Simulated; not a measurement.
In plane-wave PAW PBE, CaTiO₃ in the cubic perovskite structure (Pm-3m) relaxes to a = 3.882 Å. Ca has 12 nearest neighbours from 2.75 Å (cuboctahedral); Ti has 6 nearest neighbours from 1.94 Å (octahedral). Its formation energy from the elements is -295 kJ/mol-atom, with no fitted shifts.

The Kohn–Sham gap is 1.89 eV (indirect). The valence maximum lies at R and the conduction minimum at Γ.

An equation-of-state fit gives a bulk modulus of 176 GPa.

The workflow started from an entry of the Crystallography Open Database (COD), which files this formula under 5 space groups. Its standing as an ambient phase is unchecked. Symmetry was held in the PBE relaxation; its stability against distortions is not shown here. The run is not spin-polarised. The references are the lowest solids computed at this level, not always the standard phases (solids in place of the gases).

Potentials: the later of the program's two PAW sets.
